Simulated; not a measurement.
VO2 in space group Pa-3 (No. 205; V on 4a, O on 8c), plane-wave PAW PBEsol, all energies at zero smearing, with the estimated change up to a 700 eV cutoff added, with one set of potentials and settings (totals compare only within such a set). Cell of 12 atoms (4 V, 8 O): -16034.089 eV.

```tsv
element	reference phase	E (eV/atom)
V	Im-3m, 1 atoms in the cell	-2885.2974
O	C2/m, 4 atoms in the cell, spin-polarised	-558.3609
```

Formation energy per atom, worked out: (-16034.089 − 4×(-2885.2974) − 8×(-558.3609))/12 = -2.168 eV/atom (-209 kJ per mol of atoms), at 0 K, without zero-point energy or fitted corrections.

The start of the workflow was typed in or built on a structure type; neither database checked (COD, Materials Project) lists it. COD files the formula under space group No. 10, 12, 14, 136. Whether it is the stable phase at ambient conditions was not checked. The PBEsol relaxation kept the symmetry of its start; its stability against distortions is not shown here. The final state is ferromagnetic, chosen from 2 collinear starts compared on coarse meshes (ties went to the first, and starts can fall back to one state), not a proven ground state. The volume moved by -25 % from the start of the relaxation. No Hubbard U is applied. The references are the lowest solids computed at this level, not always the standard phases (solids in place of the gases).

Potentials: the earlier of the program's two PAW sets. The files were generated under PBE; for other functionals the program regenerates the frozen cores, and for LDA and PBEsol the local potential too.
